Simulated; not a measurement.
Ge:
```cif
data_Ge2
_chemical_formula_sum 'Ge2'
_space_group_name_H-M_alt 'P 1'
_space_group_IT_number 1
_cell_length_a 3.90197
_cell_length_b 3.90197
_cell_length_c 3.90197
_cell_angle_alpha 97.504
_cell_angle_beta 97.504
_cell_angle_gamma 137.630
loop_
_space_group_symop_operation_xyz
  'x, y, z'
loop_
_atom_site_label
_atom_site_type_symbol
_atom_site_fract_x
_atom_site_fract_y
_atom_site_fract_z
_atom_site_occupancy
Ge1 Ge 0.25000 0.75000 0.50000 1
Ge2 Ge 0.50000 0.50000 0.00000 1
```

Relaxed with r²SCAN.

Question: Decompose the optical modes at the zone centre into irreducible representations, and say which are infrared and Raman allowed.

Answer: Point group 4/mmm: Γ_opt = B1g + Eg. Infrared: none. Raman: B1g, Eg.

Question: Assign frequencies (DFPT, r²SCAN (plane waves, PAW)).

Answer: B1g 78, Eg 163 cm⁻¹.

Subscripts of B labels follow the axes of the standard setting.

Space group I4_1/amd (β-Sn type). This is a known high-pressure phase of the composition, computed here at zero pressure and temperature. Symmetry was held in the r²SCAN relaxation; of distortions, only those at the zone centre were tested. As this level gives no gap, phonon frequencies hold no LO–TO term and depend on the k-mesh and smearing (Fermi–Dirac, 0.1 eV here).

Potentials: the earlier of the program's two PAW sets.
